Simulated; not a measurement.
TiFe:
```xyz
2
Lattice="2.9164 0.0000 0.0000 0.0000 2.9164 0.0000 0.0000 0.0000 2.9164" Properties=species:S:1:pos:R:3 pbc="T T T"
Ti     1.4582     1.4582     1.4582
Fe     0.0000     0.0000     0.0000
```

Relaxed with PBEsol.

Task: Decompose the optical modes at the zone centre into irreducible representations, and say which are infrared and Raman allowed.

Result: Point group m-3m: Γ_opt = T1u. Infrared: T1u. Raman: none.

Task: Assign frequencies (DFPT, PBEsol in a plane-wave PAW code).

Result: T1u 249 cm⁻¹.

Space group Pm-3m (CsCl type). The workflow started from an entry of the Crystallography Open Database (COD). Whether it is the stable phase at ambient conditions was not checked. The PBEsol relaxation kept the symmetry of its start; of distortions, only those at the zone centre were tested. The workflow began spin-polarised and lost its moments. As this level gives no gap, phonon frequencies hold no LO–TO term and depend on the k-mesh and smearing (Fermi–Dirac, 0.1 eV here).

Potentials: the later of the program's two PAW sets.
